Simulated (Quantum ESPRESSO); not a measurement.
Field gradients of Cs₂NaScF₆ from PBE PAW (JTH datasets; density from pw.x of a modified build of Quantum ESPRESSO, gradients reconstructed from it by a script), 30 Ha, k-mesh 5×5×5 through Γ:

```xyz
10
Lattice="0.0000 4.4964 4.4964 4.4964 0.0000 4.4964 4.4964 4.4964 0.0000" Properties=species:S:1:pos:R:3 pbc="T T T"
Cs     6.7447     6.7447     6.7447
Cs     2.2482     2.2482     2.2482
Na     4.4964     4.4964     4.4965
Sc     0.0000     0.0000     0.0000
F      2.0554     4.4965     4.4965
F      6.9375     4.4965     4.4965
F      4.4964     2.0554     4.4965
F      4.4964     6.9375     4.4965
F      4.4964     4.4965     2.0554
F      4.4965     4.4965     6.9375
```
Geometry: a computed entry of the Materials Project; it was not checked against measured cells. It is Cs2NaScF6 in Fm-3m; whether this form has been observed was not checked. Stability against distortions was not tested. The run has no spin polarisation.

Vzz is the sum of three terms, each taken along its main axis: the smooth valence density, the ions (nucleus and frozen core) with the augmentation charges of all other spheres, and the all-electron minus smooth density in the atom's own sphere. The split hangs on the datasets.  Cores are frozen. Against all-electron runs on small test molecules, this scheme's |Vzz| missed by −6 to +4 % (−29 % in KF) on F.

| site | smooth valence density | ions and other spheres | own sphere | Vzz (a.u.) |
|---|---|---|---|---|
| F (atoms 5, 6, 7, 8, 9, 10) | -0.237 | 0.301 | ? | ? |

Task: Some entries are withheld; supply them.

Result: 
- F (atoms 5, 6, 7, 8, 9, 10), own sphere: 0.272
- F (atoms 5, 6, 7, 8, 9, 10), Vzz (a.u.): 0.336
